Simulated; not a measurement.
Notes on PaRh3

```yaml
crystal:
  lattice:
    - [4.03459, 0.00000, 0.00000]
    - [0.00000, 4.03459, 0.00000]
    - [0.00000, 0.00000, 4.03459]
  atoms:
    - { symbol: Rh, position: [0.00000, 0.50000, 0.50000] }
    - { symbol: Rh, position: [0.50000, 0.00000, 0.50000] }
    - { symbol: Rh, position: [0.50000, 0.50000, 0.00000] }
    - { symbol: Pa, position: [0.00000, 0.00000, 0.00000] }
```

Level: r2SCAN, spin-orbit coupling; 500 eV; 8×8×8 Γ-centred mesh; fermi-dirac occupations (width 0.1 eV); the program, fixed geometry.

The state carries no moments; the state need not be the lowest.

(1) Is it stable against the elements?

(2) Are the atoms at rest?

(3) Is there a gap?

(4) What does the stress say?

(5) Give the Bader charges.

Origin: a database entry at a rescaled volume.

Answers

(1) -0.96 eV an atom against the elements' usual phases (free molecules for gases, crystals otherwise, with no correction for O₂ or N₂), so it is bound against them; other compounds may still compete. Relaxing would lower it.

(2) The forces vanish by the symmetry of the sites.

(3) It is a metal, with about 2.9 states/eV a cell as the mean within 0.25 eV of the Fermi level, mostly Rh d (80 %).

(4) The pressure is -1.3 GPa (compression positive), so with the atoms held at these fractions the cell would first shrink.

(5) Bader charges in e: Pa +1.65, Rh -0.55. In the mean Pa gives up most and Rh takes most.

Cost: the run behind this (4 atoms in its input) took 99 s on 2 threads (processor not recorded). The program was a development build.
